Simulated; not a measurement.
An input:

Input:
```yaml
crystal:
  lattice:
    - [4.0686501945, 0.0, 0.0]
    - [0.0, 4.0686501945, 0.0]
    - [0.0, 0.0, 4.0686501945]
  atoms:
    - { symbol: Cs, position: [0.0, 0.0, 0.0] }
    - { symbol: Cl, position: [0.5, 0.5, 0.5] }
kpoints:
  mp_grid: { grid: [7, 7, 7] }
basis: { xc_grid: 2 }
hamiltonian:
  xc: pbesol
  pseudopotentials: { kind: paw }
scf:
  occupations: { method: gaussian, width: 0.01 }
relax:
  f_tol: 0.002
  max_steps: 60
  cell: { stress_tol: 0.008 }
output: { eigenvalues: true }
```

Task: How many symmetry operations and irreducible k-points will the run report?

Result: 48 operations, 20 of 343 k-points.

Task: With a cutoff of 420 eV, how many plane waves at Γ?

Result: 1357.

It took very roughly 4 core-seconds on shared server cores.

Space group Pm-3m (CsCl type). The PBEsol relaxation kept the symmetry of its start. Spin–orbit coupling is left out wherever it is not named.

Potentials: the later of the program's two PAW sets.

The program is a plane-wave DFT code.
